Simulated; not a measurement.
# In2Sb: distorted cells

Theory: DFT PBE, scalar-relativistic, plane waves, PAW.

Cutoff 420 eV; k points 8×8×6 on the computed 6-atom cell (Γ-centred); Gaussian smearing, width 0.10 eV; no spin polarisation.

Reference cell:

```xyz
6
Lattice="5.3799 0.0000 0.0000 -2.6900 4.6591 0.0000 0.0000 0.0000 6.7226" Properties=species:S:1:pos:R:3 pbc="T T T"
In    2.6900    1.5530    1.6806
In    0.0000    3.1061    5.0419
In    0.0000    0.0000    3.3613
In    0.0000    0.0000    0.0000
Sb    2.6900    1.5530    5.0419
Sb    0.0000    3.1061    1.6806
```

Each variant moves atoms of this cell by the vectors given, if any (Å), and then applies a symmetric strain (tensor components, Cartesian axes). The reference cell isn't relaxed at this level. Energies are per atom at zero smearing, counted from the lowest variant. Pressure is positive in compression.

1. strain (xx yy zz yz xz xy, %) -3.58 -2.45 -4.32 -0.72 0.01 0.35; moves: In1 (0.040, 0.044, 0.065); In2 (0.034, -0.056, -0.122); In3 (-0.093, -0.107, -0.042); In4 (-0.022, 0.047, 0.031); Sb5 (0.036, 0.025, 0.009); Sb6 (0.006, 0.046, 0.059)
2. strain (xx yy zz yz xz xy, %) 1.38 0.95 1.92 0.18 0.02 0.22; moves: In1 (-0.183, 0.054, 0.102); In2 (0.184, 0.120, -0.191); In3 (0.128, -0.092, -0.151); In4 (0.216, 0.011, 0.243); Sb5 (-0.228, -0.021, -0.100); Sb6 (-0.117, -0.072, 0.097)
3. strain (xx yy zz yz xz xy, %) 2.92 3.67 2.93 -0.23 0.27 -0.35; moves: In1 (0.008, -0.016, -0.028); In2 (-0.017, 0.094, 0.005); In3 (0.039, 0.013, -0.031); In4 (-0.025, -0.003, 0.043); Sb5 (-0.021, -0.026, 0.025); Sb6 (0.017, -0.062, -0.015)
4. strain (xx yy zz yz xz xy, %) 1.06 -1.60 1.74 0.82 -0.29 -1.66; moves: In1 (0.045, -0.005, -0.034); In2 (-0.018, -0.040, 0.106); In3 (0.056, -0.079, 0.067); In4 (-0.029, 0.104, -0.063); Sb5 (0.041, 0.024, -0.044); Sb6 (-0.095, -0.005, -0.032)

(1) Order the variants by energy, lowest first.

(2) Order them by pressure, highest first.

Answers

(1) 4 (0.0 meV/atom), 3 (9.7 meV/atom), 1 (35.3 meV/atom), 2 (53.1 meV/atom).

(2) 1 (5.87 GPa), 2 (0.56 GPa), 4 (0.21 GPa), 3 (-2.80 GPa).

Run times: 4 timed runs behind this (PBE single point; inputs of 6 atoms) took 66 to 83 s of wall time each, on one thread (processor not recorded). The program was a development build.
